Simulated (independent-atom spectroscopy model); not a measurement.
Ion backscattering of Ho₂Mn₁₂P₇

Material: Ho₂Mn₁₂P₇, density 7.457 g/cm³ (from a DFT-relaxed cell). Calculated for a thin film: kinematic factor at the mean atomic weight, Rutherford cross section in the laboratory frame with L'Ecuyer screening, area = atoms × cross section. Energy loss, isotope splitting and nuclear resonances are left out, resolution is ideal, and atoms about as light as the ion give no peak.

Conditions: 0.1 MeV ¹H ions, scattering angle 170°.

| energy (keV) | assignment | relative intensity | kinematic factor | cross section (b/sr) |
| --- | --- | --- | --- | --- |
| 87.9 | P | 19.8 | 0.8789 | 29.0 |
| 93.0 | Mn | 92.9 | 0.9298 | 79.2 |
| 97.6 | Ho | 100.0 | 0.9760 | 511 |

Question: How do the shares of the listed intensity compare with the atomic fractions?

Answer: Ho: 47.0 % of the intensity, 9.5 % of the atoms; Mn: 43.7 % of the intensity, 57.1 % of the atoms; P: 9.3 % of the intensity, 33.3 % of the atoms. The Rutherford cross section grows roughly as Z².
